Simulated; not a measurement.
**PaH2 in the ThH2-type structure**

Method: PBEsol, scalar-relativistic; collinear spin; PAW, 420 eV, 12×12×12 k-mesh, Gaussian smearing of 0.05 eV. The datasets are the program's generated set soft_2.

```yaml
crystal:
  lattice:
    - [-2.00336, 2.00336, 1.99287]
    - [2.00336, -2.00336, 1.99287]
    - [2.00336, 2.00336, -1.99287]
  atoms:
    - { symbol: Pa, position: [0.00000, 0.00000, 0.00000] }
    - { symbol: H, position: [0.75000, 0.25000, 0.50000] }
    - { symbol: H, position: [0.25000, 0.75000, 0.50000] }
```

The structure was built from a prototype; whether the compound forms in it isn't claimed.

Magnetic state: non-magnetic, site spin moments none.

Cell and atoms are those of this level's equilibrium.

Path: Γ–X–M–Γ–Z | Z0–M | X–P–N–Γ, with Γ = (0.000, 0.000, 0.000), X = (0.000, 0.000, 0.500), M = (-0.500, 0.500, 0.500), Z = (0.497, 0.497, -0.497), Z0 = (-0.497, 0.503, 0.497), P = (0.250, 0.250, 0.250), N = (0.000, 0.500, 0.000) in reciprocal vectors of the calculation's cell.

Q: Is it a metal or an insulator, and if it has a gap, where are the band edges on this path?

A: A metal: bands cross the Fermi level.

Levels between -6 and 6 eV from the Fermi level at the path's named points (both spins alike):
| point | below E_F (eV) | above E_F (eV) |
| --- | --- | --- |
| Γ | -3.27 -0.09 -0.09 | 0.67 0.67 1.05 1.44 1.44 1.59 2.02 2.82 2.94 5.03 |
| X | -4.80 -3.38 -3.25 -0.05 | 0.65 1.05 1.15 1.32 1.76 1.95 3.90 4.35 |
| M and Z and Z0 | -3.12 -1.61 | 0.22 0.60 0.60 1.58 1.72 1.72 3.67 |
| P | -3.97 -3.97 | 0.10 0.34 0.90 0.90 0.94 0.99 1.17 1.17 4.70 5.68 |
| N | -3.08 -1.33 | 0.37 0.66 1.05 1.26 1.38 1.67 2.15 3.27 5.02 |

The calculation's cell holds 15 valence electrons, an odd number. Without magnetic order each band takes two, so one stays part-filled and the crystal must be a metal. (Only strong correlation, outside this picture, could make a Mott insulator of it.)

No spin–orbit coupling, a notable omission for heavy elements. The run wasn't fully tested for a lower electronic state. The starting moments died out; a magnetic state reached from other starts isn't excluded.

A run of the calculation behind this (3 atoms in its input, 2 SCF iterations) needed 17 s (wall time) on 4 threads of Arm Neoverse N1, with a peak memory of 0.67 GiB. Command: `dft run input.yaml --threads 4 --pin off --max-ram 4096MiB --backend cpu --events-out ev --progress --plain --runs-dir out`. The host was shared, and the program was a development build.
